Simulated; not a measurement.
NbP:
```yaml
crystal:
  lattice:
    - [3.07861, 0.00000, 0.00000]
    - [0.00000, 3.07861, 0.00000]
    - [0.00000, 0.00000, 3.07861]
  atoms:
    - { symbol: Nb, position: [0.00000, 0.00000, 0.00000] }
    - { symbol: P, position: [0.50000, 0.50000, 0.50000] }
```

Relaxed with PBEsol. Special points in fractions of this cell's reciprocal vectors: Γ (0.000, 0.000, 0.000); X (0.000, 0.500, 0.000); M (0.500, 0.500, 0.000); R (0.500, 0.500, 0.500).

Question: List the band energies nearest the Fermi level at these points for PBEsol with spin–orbit coupling (plane waves, PAW).

Answer: In eV from the Fermi level; about four levels below and three above (degenerate sets whole), none deeper than 8.9 eV; points with the same levels are listed once.

```json
[
 {"k": "Γ", "below": "-3.44 -3.44 -3.44 -3.44", "above": "0.02 0.02 0.21 0.21 0.21 0.21"},
 {"k": "X", "below": "-2.48 -2.48 -2.18 -2.18", "above": "2.45 2.45 3.74 3.74"},
 {"k": "M", "below": "-0.29 -0.29 -0.23 -0.23", "above": "1.75 1.75 2.65 2.65"},
 {"k": "R", "below": "-6.75 -6.75 -6.75 -6.75 -6.75 -6.75", "above": "3.32 3.32 3.82 3.82 3.82 3.82"}
]
```

Space group Pm-3m (CsCl type). The cell is a constructed one: a structure type filled with these elements; neither database checked (COD, Materials Project) lists it. COD files the formula under space group No. 141, so this cell is another polymorph or a model. Its standing as an ambient phase is unchecked. The cell was relaxed with PBEsol under the symmetry of its start; of distortions, only those at the zone centre were tested. The run is not spin-polarised.

Potentials: the earlier of the program's two PAW sets. The files were generated under PBE; for other functionals the program regenerates the frozen cores, and for LDA and PBEsol the local potential too.
